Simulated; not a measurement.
Given:

PbF2:
```yaml
crystal:
  lattice:
    - [0.00000, 2.97616, 2.97616]
    - [2.97616, 0.00000, 2.97616]
    - [2.97616, 2.97616, 0.00000]
  atoms:
    - { symbol: Pb, position: [0.00000, 0.00000, 0.00000] }
    - { symbol: F, position: [0.25000, 0.25000, 0.25000] }
    - { symbol: F, position: [0.75000, 0.75000, 0.75000] }
```

This is the HSE06-relaxed structure.

### Question
All from HSE06 (plane waves, PAW), unless another level is named. Give the band gap.

### Answer
5.74 eV (indirect).

### Question
Predict the gap with spin–orbit coupling.

### Answer
5.35 eV (at the special points and the edges found without it).

### Question
Give the conduction-band minimum.

### Answer
at X (3 equivalent valleys).

### Question
What about the valence-band maximum?

### Answer
at W.

Space group Fm-3m (fluorite). The HSE06 relaxation kept the symmetry of its start. The hybrid was solved on a coarse mesh, the path and, where they were found, the r²SCAN edge points; its band edges are the extreme levels among these. Spin–orbit coupling is left out wherever it is not named.

Potentials: the later of the program's two PAW sets.
